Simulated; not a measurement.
Values for one crystal, relaxed and computed with DFT-PBE with PAW potentials; other levels are named.

```yaml
volume_per_atom: 24.36 Å³
electronic_character: metallic (no gap)
Density of states at the Fermi level: 0.56 states/eV per atom (mean over ±0.08 eV)
Gap with spin–orbit coupling: none (metallic)
Bulk modulus (Birch–Murnaghan fit): 54.8 GPa
Pressure derivative B′: 4.8
Formation energy from the elements (no fitted shifts): 0.046 eV/atom
```

Question: Pick the material that matches.
A. SiC, rock salt
B. CdO, rock salt
C. TiC, rock salt
D. GaSb, rock salt

Answer: D, GaSb, rock salt

Space group Fm-3m (rock salt). The start of the workflow was typed in or built on a structure type; neither database checked (COD, Materials Project) lists it. It is not the phase usual at ambient conditions (space group No. 216). The cell was relaxed with PBE under the symmetry of its start; its stability against distortions is not shown here. The volume moved by 17 % from the start of the relaxation. The references are the lowest solids computed at this level, not always the standard phases. Scalar-relativistic: spin–orbit coupling is off unless named, which matters more the heavier the elements.

Potentials: the earlier of the program's two PAW sets.
